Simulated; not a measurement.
Consider the following.

Ta$_{2}$SiN:
```
Ta2SiN
1.0
    3.19233     0.00000     0.00000
   -1.59617     2.76464     0.00000
    0.00000     0.00000    12.07830
Si Ta N
2 4 2
Direct
  0.33333   0.66667   0.75000
  0.66667   0.33333   0.25000
  0.33333   0.66667   0.09492
  0.66667   0.33333   0.59492
  0.66667   0.33333   0.90508
  0.33333   0.66667   0.40508
  0.00000   0.00000   0.00000
  0.00000   0.00000   0.50000
```

This is the PBEsol-relaxed structure.

Question: All from PBEsol in a plane-wave PAW code, unless another level is named. Give the electronic character.

Answer: metallic (no gap).

Question: Predict the formation energy from the elements (no fitted shifts).

Answer: -0.71 eV/atom.

Question: Give the gap with spin–orbit coupling.

Answer: none (metallic).

Space group P6_3/mmc. The start of the workflow was typed in or built on a structure type; neither database checked (COD, Materials Project) lists it. Its standing as an ambient phase is unchecked. The cell was relaxed with PBEsol under the symmetry of its start; whether a distortion lowers the energy is not shown. No spin polarisation was allowed. The references are the lowest solids computed at this level, not always the standard phases (solids in place of the gases). Spin–orbit coupling is left out wherever it is not named.

Potentials: the later of the program's two PAW sets.
